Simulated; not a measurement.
The slice is one period of a {100} plane through atoms; its size isn't given.

These are PBE (plane waves to 420 eV, PAW, scalar-relativistic) values and carry that method's errors. Near the nuclei the fields are pseudised (PAW); where an atom keeps semicore shells as valence, they peak there.

```
|9987544332222222222233445789|
|8876543322222222222223345678|
|7765443322222111222223344567|
|5554433222211111112222334455|
|4444333222111111111222333444|
|4433332221111111111122233334|
|3333222211111111111112222333|
|3322222111110000011111222223|
|2222221111100000001111122222|
|2222211111000000000111112222|
|2222111110000000000011111222|
|2222111100000000000001111222|
|2221111100000000000001111122|
|2221111100000000000001111122|
|2221111100000000000001111122|
|2222111100000000000001111222|
|2222111110000000000011111222|
|2222211111000000000111112222|
|2222221111100000001111122222|
|3322222111110000011111222223|
|3333222211111111111112222333|
|4433332221111111111122233334|
|4444333222111111111222333444|
|5554433222211111112222334455|
|7765443322222111222223344567|
|8876543322222222222223345678|
|9987544332222222222233445789|
|9987544332222222222233445789|
```
Scale: ten equal steps from -1.72 (start of '0') to 1.71 (end of '9'), in the order '0123456789'. Values: log₁₀ of the valence density in e/Å³. The map has 28 points along u (one character each, u = 0 at the left) and 28 along v (v = 0 in the bottom row). The scale is logarithmic, as a density can span decades between atoms and voids.

```
|xxxx-+**%@@%%###%%@@%**+-xxx|
|xxx:=+*#%@@%#####%@@%#*+=:xx|
|xx:-+**#@@%##***##%@@#**+-:x|
|--=+***#%%#**+++**#%%#***+=-|
|+++***#%%#*++===++*#%%#***++|
|*****#%%#*+==---==+*#%%#****|
|**###%%#*+=--:::--=+*#%%###*|
|%%%@%%#*+=-::...::-=+*#%%@%%|
|@@@@%#*+=-:.......:-=+*#%@@@|
|@@@%#*+=-:..     ..:-=+*#%@@|
|%%%#*+=-:..       ..:-=+*#%%|
|%%##*+=-:.         .:-=+*##%|
|###*+=-:..         ..:-=+*##|
|###*+=-:..         ..:-=+*##|
|###*+=-:..         ..:-=+*##|
|%%##*+=-:.         .:-=+*##%|
|%%%#*+=-:..       ..:-=+*#%%|
|@@@%#*+=-:..     ..:-=+*#%@@|
|@@@@%#*+=-:.......:-=+*#%@@@|
|%%%@%%#*+=-::...::-=+*#%%@%%|
|**###%%#*+=--:::--=+*#%%###*|
|*****#%%#*+==---==+*#%%#****|
|+++***#%%#*++===++*#%%#***++|
|--=+***#%%#**+++**#%%#***+=-|
|xx:-+**#@@%##***##%@@#**+-:x|
|xxx:=+*#%@@%#####%@@%#*+=:xx|
|xxxx-+**%@@%%###%%@@%**+-xxx|
|xxxx-+**%@@%%###%%@@%**+-xxx|
```
Scale: ten equal steps from 0.03 (start of ' ') to 0.46 (end of '@'), in the order ' .:-=+*#%@'. Values: electron localisation function (ELF). The map has 28 points along u (one character each, u = 0 at the left) and 28 along v (v = 0 in the bottom row). Points within 0.5 Å of a nucleus are blanked (x), as the pseudised field means little there.

Problem. Which relaxed crystal do these maps come from?
(A) hypothetical Rh (diamond)
(B) hypothetical Zr (diamond)
(C) hypothetical Ga (diamond)
(D) hypothetical Hf (diamond)

Solution. C, hypothetical Ga (diamond). Atoms on the slice: Ga at (0.00, 0.00)

All were relaxed with their symmetry unable to fall. Ga was placed on the diamond prototype; in this space group it isn't among the measured cells at hand, so it is a hypothetical phase, unless it forms under other conditions. Hf is run without spin polarisation. Hf was placed on the diamond prototype; in this space group it isn't among the measured cells at hand, so it is a hypothetical phase, unless it forms under other conditions; the measured ambient cells at hand have space group No. 194. Rh is run without spin polarisation. Rh was placed on the diamond prototype; in this space group it isn't among the measured cells at hand, so it is a hypothetical phase, unless it forms under other conditions; the measured ambient cells at hand have space group No. 225. Spin-orbit coupling is left out. Zr is run without spin polarisation. Zr was placed on the diamond prototype; in this space group it isn't among the measured cells at hand, so it is a hypothetical phase, unless it forms under other conditions; Zr is hexagonal close-packed (space group No. 194) at ambient conditions and body-centred cubic (No. 229) at high temperature.
